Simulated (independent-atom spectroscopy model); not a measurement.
Simulated ion backscattering from a thin film (Rutherford cross sections with L'Ecuyer screening, mean atomic weights, no energy loss or resonances); ideal resolution, and atoms about as light as the ion give no peak. Conditions: 2 MeV ⁴He ions, scattering angle 160°.

Q: Which composition gives this spectrum?

```tsv
energy (keV)	relative intensity
313	1.7
1836	100.0
```

In this model the signal per atom, relative to the largest, is 0.00201 for the peak at 313, 1.00 for the peak at 1836.

A. Ta₂Be₁₇
B. Ta₂Be
C. TaBe₂
D. Ta₃Be₂

A: A. Assignments: 313 Be, 1836 Ta. Intensity over signal per atom gives Be 1.7/0.00201 ≈ 850, Ta 100.0/1.00 ≈ 100, in the ratio 17 : 2.
